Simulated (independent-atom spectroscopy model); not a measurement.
**YbB₂Ru₃: ion backscattering**

Material: YbB₂Ru₃, density 10.687 g/cm³ (from a cell in the Crystallography Open Database). Simulated ion backscattering from a thin film (Rutherford cross sections with L'Ecuyer screening, mean atomic weights, no energy loss or resonances); ideal resolution, and atoms about as light as the ion give no peak.

Conditions: 1.5 MeV ⁴He ions, scattering angle 160°.

```
energy (keV)  assignment  relative intensity  kinematic factor  cross section (b/sr)
         331           B                0.66            0.2209                0.0463
        1286          Ru               100.0            0.8575                  4.68
        1371          Yb                83.8            0.9142                  11.8
```

Q: How do the shares of the listed intensity compare with the atomic fractions?

A: Ru: 54.2 % of the intensity, 50.0 % of the atoms; Yb: 45.4 % of the intensity, 16.7 % of the atoms; B: 0.4 % of the intensity, 33.3 % of the atoms. The Rutherford cross section grows roughly as Z².
